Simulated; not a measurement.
Input and command of a calculation (plane waves; scalar-relativistic PAW potentials unless the input names others):

```yaml
crystal:
  lattice:
    - [0.0, 3.6516274403, 3.6516274403]
    - [3.6516274403, 0.0, 3.6516274403]
    - [3.6516274403, 3.6516274403, 0.0]
  atoms:
    - { symbol: Li, position: [0.3735629848, 0.8793110455, 0.3735629848] }
    - { symbol: Li, position: [0.3735629848, 0.3735629848, 0.8793110455] }
    - { symbol: Li, position: [0.3735629848, 0.3735629848, 0.3735629848] }
    - { symbol: Li, position: [0.8793110455, 0.3735629848, 0.3735629848] }
    - { symbol: Li, position: [0.75, 0.75, 0.75] }
    - { symbol: Au, position: [0.0, 0.0, 0.0] }
basis:
  ecutwfc: 420
kpoints:
  mp_grid: { grid: [0, 10, 10] }
hamiltonian:
  xc: pbe
scf:
  occupations: { method: gaussian, width: 0.1 }
  max_iter: 100
output:
  forces: true
  eigenvalues: true
  stress: true
```

```bash
dft run input.yaml --threads 1 --pin off --max-ram 2560MiB --backend cpu --events-out ev --progress --plain --runs-dir out
```

Question: What will the program do with this input?

Answer: The program refuses it, because of a mesh with a zero (kpoints.mp_grid.grid: [10, 10, 10] → [0, 10, 10]). With the sound run's settings it is accepted.

Abridged log:
```
Error: invalid value for `kpoints.mp_grid.grid`: each dimension must be in 1..=255
```